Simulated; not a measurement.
AlN in space group Pm-3n (No. 223; Al on 6c, N on 6d) at seven volumes, the unnamed program at the r²SCAN level (PAW), scaled uniformly. One row is withheld.

```
V (Å³/atom)  P (GPa)  gap on the k-mesh (eV)
-----------  -------  ----------------------
11.475             ?                       ?
11.853         11.85                    3.14
12.231          5.49                    3.08
12.609         -0.01                    3.01
12.988         -4.76                    2.94
13.366         -8.88                    2.87
13.744        -12.44                    2.79
```

Fit the shown pressures and predict the withheld one.

P = (3/2)B₀(x^(7/2) − x^(5/2))[1 + (3/4)(B′ − 4)(x − 1)] with x = (V₀/V)^(2/3). Least squares on the six rows gives V₀ = 12.609 Å³/atom, B₀ = 170 GPa, B′ = 3.84. At V = 11.475, x = 1.0648 and P = 19.20 GPa. The run itself gave 19.20 GPa.

Do the same for the gap.

A parabola in y = ln(V/V₀) gives E_g = 3.01 + (-2.3)y + (-3)y² eV; at y = -0.0942 that is 3.20 eV. The run gave 3.20 eV.

The start of the workflow was typed in or built on a structure type; neither database checked (COD, Materials Project) lists it. It is not the phase usual at ambient conditions (wurtzite, space group No. 186). Symmetry was held in the r²SCAN relaxation; its stability against distortions is not shown here.

Potentials: the later of the program's two PAW sets.
